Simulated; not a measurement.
A distorted cell of CaTiO$_{3}$ (cubic perovskite):

```xyz
5
Lattice="3.8410 0.0000 0.0000 0.0000 3.8410 0.0000 0.0000 0.0000 3.8410" Properties=species:S:1:pos:R:3 pbc="T T T"
Ca     0.0000     0.0000     0.0000
Ti     1.9205     1.9205     1.9205
O      0.0000     1.9205     1.9205
O      1.9205     1.9205     0.0000
O      1.8327    -0.0878     1.8327
```

These are PBEsol (plane waves to 420 eV, PAW, scalar-relativistic) values and carry that method's errors. k mesh 7×7×7 (Γ-centred), Fermi-Dirac smearing 0.05 eV. E stands for the smeared free energy. Compression counts positive. CaTiO3 is run without spin polarisation. CaTiO3 was relaxed with its symmetry unable to fall. This is a high-temperature form of CaTiO3.

What forces act on the atoms (eV/Å, Cartesian)?


```csv
atom,Fx,Fy,Fz
Ca1,0.110,-0.090,0.110
Ti2,0.082,-0.301,0.082
O3,-0.518,-0.515,0.104
O4,0.104,-0.515,-0.518
O5,0.221,1.421,0.221
```

What is the stress tensor (GPa)?


```
   0.56     0.11    -0.07
   0.11     1.23     0.11
  -0.07     0.11     0.56
```
The pressure, a third of the trace, is 0.79 GPa.

In it atom 5 sits (-0.088, -0.088, -0.088) Å away from its relaxed site. What is its energy relative to the relaxed cell?

81 meV/cell.

(A displaced cell: forces are minus the slopes of the energy, force constants its curvatures, and phonons follow from these.)
